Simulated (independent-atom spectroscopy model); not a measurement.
**X-ray fluorescence of Er₃Ge₃Ru₂**

Material: Er₃Ge₃Ru₂, density 9.815 g/cm³ (from a DFT-relaxed cell). Calculated with the Sherman equation for a thick sample under monochromatic light: primary fluorescence only, ideal detector. Only a fixed set of main lines is modelled (Kα, Kβ; from Sc Lℓ, Lη, Lα, Lβ1-4,6,15, Lγ1-3; from Gd Mα and Mβ, which are rough), and Siegbahn partners within 80 eV are merged at their weighted mean. Lines under 1 keV or 0.3 % are left out.

Conditions: 17.479 keV photons, incidence 30°, take-off 60° from the surface.

```csv
energy (keV),assignment,relative intensity,depth (μm)
1.188,"Ge Lα1,2",0.36,0.38
1.405,"Er Mα1,2",0.63,0.32
6.151,Er Lℓ,1.7,2.5
6.944,"Er Lα1,2",49.0,3.1
7.058,Er Lη,0.84,3.2
7.745,Er Lβ4,7.0,3.6
7.811,Er Lβ1,36.8,3.7
7.909,Er Lβ6,0.61,3.8
7.939,Er Lβ3,9.8,3.8
8.189,"Er Lβ2,15",10.7,4.0
9.088,Er Lγ1,5.6,3.2
9.412,"Er Lγ2,3",3.1,2.8
9.876,"Ge Kα1,2",100.0,2.8
10.980,"Ge Kβ1,3",17.0,3.4
11.101,Ge Kβ2,0.38,3.4
```

The depth is the 1/e sampling depth of each line in this geometry.

No peak is listed for Ru: its lines are not excited, lie outside the range or fall under the cut.
